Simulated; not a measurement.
Simulated powder pattern, Ag Kα, λ = 0.560885 Å (kinematic, ideal powder, no thermal factors, no anomalous dispersion; the 30 strongest lines at most, above 1 %, up to 2θ = 30°):

```csv
2θ (°),d (Å),I/Imax (%)
5.70,5.637,46
11.09,2.902,2.5
11.42,2.819,1.4
12.48,2.580,100
15.95,2.022,57
17.17,1.879,3.0
19.27,1.675,31
20.11,1.606,9.2
20.48,1.577,21
22.46,1.440,1.1
22.96,1.409,5.9
23.03,1.405,15
25.11,1.290,13
25.92,1.251,4.6
28.27,1.148,7.5
```

The pattern belongs to a structure relaxed with PBEsol (plane waves, PAW).

**Question.** Which compound is it?
(A) BaTiO3, cubic perovskite
(B) TiS2, CdI2 type
(C) ZnS, zinc blende
(D) BaTiO3, Amm2 (Ba on 2a, Ti on 2b, O on 4e, O on 2a)

**Answer.** B, TiS2, CdI2 type

**Question.** Give the lattice parameters.

**Answer.** a = 3.351 Å, c = 5.637 Å.

Space group P-3m1 (CdI2 type). The PBEsol relaxation kept the symmetry of its start. The workflow began spin-polarised and lost its moments. A crystal of weakly bound layers computed without a dispersion correction: the cell and the soft elastic constants depend strongly on that.

Potentials: the earlier of the program's two PAW sets. The files were generated under PBE; for other functionals the program regenerates the frozen cores, and for LDA and PBEsol the local potential too.
